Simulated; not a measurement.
MoSeS (P-6m2) from a database structure at its r2SCAN+rVV10 geometry. The base run uses HSE06 on a modest mesh; each further run changes one setting, sensibly or not. Doubtful ones may also carry a cap on iterations. All numbers are computed, and spin polarisation is off unless an edit sets a moment.

Base input:
```yaml
crystal:
  lattice:
    - [12.7663580559, 0.0, 0.0]
    - [0.0, 1.6183020028, 2.802982536]
    - [0.0, -1.6183020028, 2.802982536]
  atoms:
    - { symbol: Mo, position: [0.0, 0.6110999218, 0.6110999218] }
    - { symbol: Mo, position: [0.5, 0.2777657975, 0.2777657975] }
    - { symbol: Se, position: [0.6316919322, 0.6110992317, 0.6110992317] }
    - { symbol: Se, position: [0.3683080678, 0.6110992317, 0.6110992317] }
    - { symbol: S, position: [0.1203315962, 0.2777663886, 0.2777663886] }
    - { symbol: S, position: [0.8796684038, 0.2777663886, 0.2777663886] }
kpoints:
  mp_grid: { grid: [2, 4, 4] }
hamiltonian:
  xc: hse06
scf:
  occupations: { method: fixed }
  n_extra_bands: 5
output:
  forces: true
  stress: true
  eigenvalues: true
```

Base results:
```
Basis set: ecut = 420 eV, 2299 PW (Γ)
Symmetry: 12 space group operations
Space group: P-6m2 (ITA 187)
k-points: 8 of 32 (time reversal used)
Exchange kernel: α = 0.2500, screened, ω = 0.2079 Å⁻¹, Wigner–Seitz truncation, v(0) = 1006.4078 eV·Å³, q-mesh 2×4×4
hybrid SCF converged: 3 outer / 19 inner (+6 warm-up)
Free energy (F): -22666.975253 eV
Fermi energy:    11.067028 eV
--- Forces (eV/Å), atoms counted from 1 ---
  atom   1  Mo      0.00000      0.00000      0.00000
  atom   2  Mo      0.00000      0.00000      0.00000
  atom   3  Se    -0.41794      0.00000      0.00000
  atom   4  Se      0.41794      0.00000      0.00000
  atom   5  S     -0.41260      0.00000      0.00000
  atom   6  S       0.41260      0.00000      0.00000
--- Stress (GPa, compression-positive) ---
       -1.615822       0.000000       0.000000
        0.000000      -2.826352       0.000000
        0.000000       0.000000      -2.826352
  P = ⅓ Tr σ = -2.4228 GPa (-24.228 kbar)
```
The gap over this mesh is 1.609 eV.

Command: `dft run input.yaml --threads 4 --pin off --max-ram 4608MiB --backend cpu --events-out ev --progress --plain --runs-dir out`. Wall time 46 s on 4 threads of Arm Neoverse N1, with other jobs on the host, load about 0.7 per core; peak host memory 1.4 GiB.

Q: These lines are set or replaced. What follows?
```yaml
hamiltonian:
  xc:
    exchange: pbe
    correlation: pbe
    exx: { coeff: 0.05, omega: 0.2078 }
```

A: That is 5 % exact exchange, screened with ω = 0.2078 1/Å, against HSE06's 25 % screened at 0.208 1/Å. The mean stress moves by +3.7 GPa and the gap on the mesh by -0.392 eV (to 1.216). Totals of different functionals aren't comparable.
```
Warning: the atoms were moved onto the symmetric positions of the space group found under crystal.symmetry.tolerance 1.0e-5 (fractional […]
Exchange kernel: α = 0.0500, screened, ω = 0.2078 Å⁻¹, Wigner–Seitz truncation, v(0) = 1007.0148 eV·Å³, q-mesh 2×4×4
hybrid SCF converged: 2 outer / 11 inner (+6 warm-up)
Free energy (F): -22660.578119 eV
Fermi energy:    11.367105 eV
--- Forces (eV/Å), atoms counted from 1 ---
  atom   1  Mo      0.00000      0.00000      0.00000
  atom   2  Mo      0.00000      0.00000      0.00000
  atom   3  Se      0.04894      0.00000      0.00000
  atom   4  Se    -0.04894      0.00000      0.00000
  atom   5  S     -0.01007      0.00000      0.00000
  atom   6  S       0.01007      0.00000      0.00000
--- Stress (GPa, compression-positive) ---
        2.322233       0.000000       0.000000
        0.000000       0.697477       0.000000
        0.000000       0.000000       0.697477
  P = ⅓ Tr σ = 1.2391 GPa (12.391 kbar)
```

Q: These lines are set or replaced. What follows?
```yaml
scf:
  occupations: { method: gaussian, width: 0.05 }
```

A: Energy, stress and gap stay within 1 meV an atom, 0.1 GPa and 0.005 eV of the base. The width is small against the gap, so it doesn't matter.

Spin-orbit coupling is left out.

The program warns that its thresholds are loose for a hybrid's stress.

The meshes of the hybrids are coarse, so their gaps aren't converged to the digits shown.
